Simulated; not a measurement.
A starting guess for Cr:

```xyz
2
Lattice="0.0000 2.6665 2.6665 2.6665 0.0000 2.6665 2.6665 2.6665 0.0000" Properties=species:S:1:pos:R:3 pbc="T T T"
Cr     0.0000     0.0000     0.0000
Cr     1.3332     1.3332     1.3332
```
Starting moments (μB, in the order of the atoms Cr Cr): 4.0 4.0.

### Question
What pressure does DFT-PBE with PAW potentials find here?

### Answer
-10.8 GPa.

### Question
Cell and atoms are relaxed under the start's symmetry. What changes?

### Answer
The volume shrinks by 12.8 % and the energy changes by -92 meV/atom; space group Fd-3m. Structure at the end of this first relaxation, on an 11×11×11 k-mesh:
```xyz
2
Lattice="0.0000 2.5473 2.5473 2.5473 0.0000 2.5473 2.5473 2.5473 0.0000" Properties=species:S:1:pos:R:3 pbc="T T T"
Cr     0.0000     0.0000     0.0000
Cr     1.2737     1.2737     1.2737
```

The start of the workflow was typed in or built on a structure type; neither database checked (COD, Materials Project) lists it. It is not the phase usual at ambient conditions (space group No. 229). Symmetry was held in the PBE relaxation; whether a distortion lowers the energy is not shown. The run began with parallel moments and lost them, so these results are for non-magnetic Cr; whether an antiparallel order lies lower is not shown.

Potentials: the earlier of the program's two PAW sets.
